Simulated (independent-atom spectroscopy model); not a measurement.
X-ray reflectivity of SiO₂ / Si

Model calculation of the specular X-ray reflectivity by Parratt recursion with Névot-Croce roughness and Henke factors; no beam divergence or background; θ is the grazing angle of incidence, not 2θ. Photon energy 8047.8 eV; layers from the top.

```tsv
layer	density (g/cm³)	thickness (nm)	roughness of its top (nm)
SiO₂	2.11	7.65	0.56
Si	2.33	substrate	0.94
```

```tsv
θ (°)	log₁₀ R
0.1	-0.01
0.15	-0.01
0.2	-0.03
0.25	-0.96
0.3	-1.63
0.35	-2.04
0.4	-2.31
0.45	-2.50
0.5	-2.66
0.55	-2.81
0.6	-2.97
0.65	-3.14
0.7	-3.32
0.75	-3.50
0.8	-3.68
0.85	-3.84
0.9	-3.98
0.95	-4.08
1	-4.17
1.05	-4.26
1.1	-4.35
1.15	-4.44
1.2	-4.55
1.25	-4.67
1.3	-4.79
1.35	-4.92
1.4	-5.03
1.45	-5.14
1.5	-5.24
1.55	-5.33
1.6	-5.41
1.65	-5.50
1.7	-5.59
1.75	-5.69
1.8	-5.79
1.85	-5.89
1.9	-6.00
1.95	-6.10
2	-6.21
2.05	-6.30
2.1	-6.40
2.15	-6.50
2.2	-6.59
2.25	-6.69
2.3	-6.79
2.35	-6.89
2.4	-7.00
2.45	-7.10
2.5	-7.21
2.55	-7.31
2.6	-7.42
2.65	-7.52
2.7	-7.63
2.75	-7.73
2.8	-7.84
2.85	-7.95
2.9	-8.06
2.95	-8.17
3	-8.28
3.05	-8.39
```

The reflectivity stays below one half from 0.25° on. Away from its ends the grid shows no minima deeper than 0.02 in log₁₀ R, and log₁₀ R is -8.4 at 3.05°.
